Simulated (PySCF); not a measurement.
A molecule has these computed properties:

```
Item                                                                                                   Value
------------------------------------------------------------------------------------------------  ----------
mean static polarisability (M06-2X/def2-TZVPD, PySCF; gas phase, geometry PBE0-D3(BJ)/def2-SVP)   69.3 bohr³
dipole moment (PBE/def2-TZVPD, PySCF; gas phase, geometry B3LYP-D3(BJ)/def2-SVP)                      1.59 D
dipole moment (M06-2X/def2-TZVPD, PySCF; gas phase, geometry PBE0-D3(BJ)/def2-SVP)                    1.76 D
dipole moment (r2SCAN/def2-TZVPD, PySCF; gas phase, geometry B3LYP-D3(BJ)/def2-SVP)                   1.66 D
mean static polarisability (r2SCAN/def2-TZVPD, PySCF; gas phase, geometry B3LYP-D3(BJ)/def2-SVP)  73.0 bohr³
mean static polarisability (PBE/def2-TZVPD, PySCF; gas phase, geometry B3LYP-D3(BJ)/def2-SVP)     76.0 bohr³
```

**Question.** Which substance is it?
(A) Cl2OTa (SMILES [O]=[Ta]([Cl])[Cl], multiplicity 2)
(B) H2BiCl (SMILES [Cl][BiH2])
(C) Cl2OTa+ (SMILES [O]=[Ta+]([Cl])[Cl])
(D) F2OTa+ (SMILES [O]=[Ta+]([F])[F])

**Answer.** A, Cl2OTa (SMILES [O]=[Ta]([Cl])[Cl], multiplicity 2). The others differ: Cl2OTa+ (SMILES [O]=[Ta+]([Cl])[Cl]) has mean static polarisability 61.9 bohr³ (PBE/def2-TZVPD, PySCF; gas phase, geometry PBE0-D3(BJ)/def2-SVP) and mean static polarisability 60.2 bohr³ (r2SCAN/def2-TZVPD, PySCF; gas phase, geometry PBE0-D3(BJ)/def2-SVP); F2OTa+ (SMILES [O]=[Ta+]([F])[F]) has mean static polarisability 32.2 bohr³ (PBE/def2-TZVPD, PySCF; gas phase, geometry r2SCAN-D4/def2-TZVP) and mean static polarisability 29.8 bohr³ (M06-2X/def2-TZVPD, PySCF; gas phase, geometry r2SCAN-D4/def2-TZVP); H2BiCl (SMILES [Cl][BiH2]) has dipole moment 3.25 D (r2SCAN/def2-TZVPD, PySCF; gas phase, geometry PBE0-D3(BJ)/def2-TZVP) and mean static polarisability 63.0 bohr³ (r2SCAN/def2-TZVPD, PySCF; gas phase, geometry PBE0-D3(BJ)/def2-TZVP).
